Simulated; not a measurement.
FeP4 in space group C222_1 (No. 20; Fe on 4b, P on 8c, P on 8c) at seven volumes, DFT-PBE with PAW potentials, shape and atoms relaxed at each. One row is withheld.

```json
[
 {"V (Å³/atom)": "12.929", "P (GPa)": "?", "gap on the k-mesh (eV)": "?"},
 {"V (Å³/atom)": "13.356", "P (GPa)": "10.00", "gap on the k-mesh (eV)": "0.86"},
 {"V (Å³/atom)": "13.782", "P (GPa)": "4.59", "gap on the k-mesh (eV)": "0.84"},
 {"V (Å³/atom)": "14.208", "P (GPa)": "0.00", "gap on the k-mesh (eV)": "0.82"},
 {"V (Å³/atom)": "14.634", "P (GPa)": "-3.87", "gap on the k-mesh (eV)": "0.78"},
 {"V (Å³/atom)": "15.061", "P (GPa)": "-7.12", "gap on the k-mesh (eV)": "0.74"},
 {"V (Å³/atom)": "15.487", "P (GPa)": "-9.86", "gap on the k-mesh (eV)": "0.69"}
]
```

**Question.** Fit the shown pressures and predict the withheld one.

**Answer.** P = (3/2)B₀(x^(7/2) − x^(5/2))[1 + (3/4)(B′ − 4)(x − 1)] with x = (V₀/V)^(2/3). Least squares on the six rows gives V₀ = 14.208 Å³/atom, B₀ = 140 GPa, B′ = 4.68. At V = 12.929, x = 1.0649 and P = 16.48 GPa. The run itself gave 16.42 GPa.

**Question.** Do the same for the gap.

**Answer.** A parabola in y = ln(V/V₀) gives E_g = 0.82 + (-1.0)y + (-5)y² eV; at y = -0.0943 that is 0.87 eV. The run gave 0.86 eV.

The first step of the workflow began from a Materials Project structure, measured or hypothetical; the Crystallography Open Database files this formula in space group No. 20, but the cells were not matched. Whether it is the stable phase at ambient conditions was not checked. The cell was relaxed with PBE under the symmetry of its start; whether a distortion lowers the energy is not shown. The run is not spin-polarised.

Potentials: the later of the program's two PAW sets.
